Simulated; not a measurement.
# Fields on a plane of LaSe (rock salt)

```yaml
crystal:
  lattice:
    - [0.00000, 3.05352, 3.05352]
    - [3.05352, 0.00000, 3.05352]
    - [3.05352, 3.05352, 0.00000]
  atoms:
    - { symbol: La, position: [0.00000, 0.00000, 0.00000] }
    - { symbol: Se, position: [0.50000, 0.50000, 0.50000] }
```

The slice is a {111} plane (indices of the conventional cell) through the point (0.500, 0.500, 0.500) (fractional), spanned by u = [100] and v = [-1 2 0] in vectors of this cell: u (4.32 Å) and v (7.48 Å, at 90° to u). It covers one period; positions are fractions (u, v).

Atoms on it: Se at (0.00, 0.00); Se at (0.50, 0.50).

These are r2SCAN (plane waves to 500 eV, PAW, scalar-relativistic) values and carry that method's errors. k mesh 13×13×13. These are valence fields of a PAW run, semicore shells included where kept as valence: close to a nucleus they are smooth pseudo fields. LaSe is run without spin polarisation. LaSe was relaxed with its symmetry unable to fall.

```
|886644221100000011224466|
|444433221100000011223344|
|222222110000000000112222|
|111100000000000000000011|
|000000000000000000000000|
|000000000011111100000000|
|000000112222222222110000|
|000011223344444433221100|
|000011224466886644221100|
|000011334488998844331100|
|000011224466886644221100|
|000011223344444433221100|
|000000112222222222110000|
|000000000011111100000000|
|000000000000000000000000|
|111100000000000000000011|
|222222110000000000112222|
|444433221100000011223344|
|886644221100000011224466|
|998844331100000011334488|
```
Scale: ten equal steps from -1.22 (start of '0') to 1.66 (end of '9'), in the order '0123456789'. Values: log₁₀ of the valence density in e/Å³. The map has 12 points along u (two characters each, u = 0 at the left) and 20 along v (v = 0 in the bottom row). The scale is logarithmic, as a density can span decades between atoms and voids.

```tsv
v \ u	0.00	0.17	0.33	0.50	0.67	0.83
0.90	x	-1.9	6.6	6.0	6.6	<-2.0
0.80	6.3	6.9	6.4	5.7	6.5	6.9
0.70	5.7	6.4	6.9	6.3	6.9	6.5
0.60	6.0	6.6	-1.9	x	<-2.0	6.6
0.50	6.8	6.3	x	x	x	6.3
0.40	6.0	6.6	<-2.0	x	-1.9	6.6
0.30	5.7	6.5	6.9	6.3	6.9	6.4
0.20	6.3	6.9	6.5	5.7	6.4	6.9
0.10	x	<-2.0	6.6	6.0	6.6	-1.9
0.00	x	x	6.3	6.8	6.3	x
```

Values: electrostatic potential energy of an electron, from the cell's mean, in eV. Points within 1 Å of a nucleus are blanked (x), as the pseudised field means little there. Values under -2 eV are set to -2. The zero, the cell's mean, hangs on the PAW cores.
